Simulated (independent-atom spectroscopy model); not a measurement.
# HoIn₃: ion backscattering

Material: HoIn₃, density 8.863 g/cm³ (from a cell in the Crystallography Open Database). Simulated ion backscattering from a thin film (Rutherford cross sections with L'Ecuyer screening, mean atomic weights, no energy loss or resonances); ideal resolution, and atoms about as light as the ion give no peak.

Conditions: 0.3 MeV ¹H ions, scattering angle 170°.

```
energy (keV)  assignment  relative intensity  kinematic factor  cross section (b/sr)
       289.7          In               100.0            0.9658                  34.1
       292.8          Ho                61.4            0.9760                  62.7
```

Question: How do the shares of the listed intensity compare with the atomic fractions?

Answer: In: 62.0 % of the intensity, 75.0 % of the atoms; Ho: 38.0 % of the intensity, 25.0 % of the atoms. The Rutherford cross section grows roughly as Z².
